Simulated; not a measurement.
## Response of InAg to small distortions

```
CELL_PARAMETERS angstrom
3.46479 0.00000 0.00000
0.00000 3.46479 0.00000
0.00000 0.00000 3.46479
ATOMIC_POSITIONS crystal
In 0.50000 0.50000 0.50000
Ag 0.00000 0.00000 0.00000
```

Atoms are numbered in the order listed.

The cell is the one relaxed in the Materials Project (mp-1009018), not relaxed further here; entries there can be hypothetical.

No spin–orbit coupling, which matters for the heavy atoms here.

The calculation used DFT, r2SCAN, all-electron PAW with datasets made for the crystal, scalar-relativistic.

Numerical set-up: a Γ-centred 12×12×12 k mesh, Fermi–Dirac smearing of 0.08 eV, cutoff 260 eV (chosen by the program for this cell), no spin polarisation.

The unchanged cell is at -0.18 GPa.

In a metal, stresses and small energies carry noise from the k mesh.

x, y and z are the Cartesian axes of the cell as listed; fractional coordinates follow a strain, and an engineering shear is twice the off-diagonal strain component.

(1) One change gave: energy change under 1 meV/atom; stress change (xx, yy, zz, yz, xz, xy) 0.02, 0.02, 0.02, 0.00, 0.00, 0.00 GPa, compression positive. Which change was it?
A. equal xy, yz and zx engineering shear strains of -1.5 %
B. z strained by -1 % at fixed volume
C. atom 1 (In) moved by (0.0212, 0.0212, 0.0000) Å

Answers

(1) A. For z strained by -1 % at fixed volume: energy change under 1 meV/atom; stress change (xx, yy, zz, yz, xz, xy) 0.00, 0.00, -0.01, 0.00, 0.00, 0.00 GPa, compression positive. For atom 1 (In) moved by (0.0212, 0.0212, 0.0000) Å: energy change under 1 meV/atom; stress change (xx, yy, zz, yz, xz, xy) 0.02, 0.02, 0.02, 0.00, 0.00, 0.02 GPa, compression positive; change of the force on In1 (-0.040, -0.040, 0.000) eV/Å.

Timing: 4 timed runs behind this (inputs of 2 atoms) took 25 s to 1.9 min of wall time each, on one thread (processor not recorded). Launch command of the longest: `dft run input.yaml --threads 1 --pin off --max-ram 2048MiB --backend cpu --events-out ev --progress --plain --runs-dir out`. The program was a development build.
